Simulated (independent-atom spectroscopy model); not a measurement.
# B₄C: microprobe k-ratios

Material: B₄C, density 2.52 g/cm³ (nominal value). k-ratios are calculated against notional pure-element standards by Monte Carlo with 8000 tracks; absorption is included, secondary fluorescence is not, and H to Be give no line. Absorption of lines under 1 keV comes from tables that are poor there, so their k-ratios are uncertain by tens of per cent; lines near an edge of the matrix are ill-defined too.

Beam 20 keV at normal incidence, take-off angle 40°.

```
line  mass share (%)  k-ratio  k / mass fraction  escaping fraction  mean depth (nm)
B Kα            78.3    0.672               0.86               0.14             1700
C Kα            21.7   0.0131               0.06               0.02             1600
```

Run: 0.70 s of CPU time on 1 thread of Intel(R) Xeon(R) Processor @ 2.60GHz (shared host), peak memory 0.87 GiB. The time includes the standards where they had not yet been cached.
